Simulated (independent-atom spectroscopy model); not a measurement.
**X-ray reflectivity of VO₂ / In / Si**

Model calculation of the specular X-ray reflectivity by Parratt recursion with Névot-Croce roughness and Henke factors; no beam divergence or background; θ is the grazing angle of incidence, not 2θ. Photon energy 8047.8 eV; layers from the top.

| layer | density (g/cm³) | thickness (nm) | roughness of its top (nm) |
| --- | --- | --- | --- |
| VO₂ | 4.44 | 27.2 | 0.48 |
| In | 6.65 | 7.31 | 0.13 |
| Si | 2.33 | substrate | 0.49 |

(θ (°), log₁₀ R): (0.080, -0.01), (0.110, -0.02), (0.140, -0.03), (0.170, -0.04), (0.200, -0.05), (0.230, -0.06), (0.260, -0.09), (0.290, -0.18), (0.320, -1.10), (0.350, -0.60), (0.380, -1.15), (0.410, -1.61), (0.440, -1.06), (0.470, -1.46), (0.500, -4.06), (0.530, -1.75), (0.560, -1.73), (0.590, -2.38), (0.620, -2.85), (0.650, -2.32), (0.680, -2.53), (0.710, -3.04), (0.740, -2.61), (0.770, -2.55), (0.800, -3.15), (0.830, -3.60), (0.860, -2.70), (0.890, -2.61), (0.920, -3.07), (0.950, -4.86), (0.980, -3.07), (1.010, -2.84), (1.040, -3.11), (1.070, -4.30), (1.100, -3.80), (1.130, -3.32), (1.160, -3.45), (1.190, -4.06), (1.220, -4.10), (1.250, -3.81), (1.280, -4.06), (1.310, -4.52), (1.340, -3.91), (1.370, -3.72), (1.400, -4.03), (1.430, -6.13), (1.460, -4.16), (1.490, -3.76), (1.520, -3.85), (1.550, -4.49), (1.580, -5.05), (1.610, -4.14), (1.640, -4.02), (1.670, -4.33), (1.700, -5.55), (1.730, -5.04), (1.760, -4.59), (1.790, -4.70), (1.820, -5.02), (1.850, -4.98)

The reflectivity stays below one half from 0.32° on. Away from its ends the grid shows 14 minima deeper than 0.02 in log₁₀ R, and log₁₀ R is -5.0 at 1.85°.
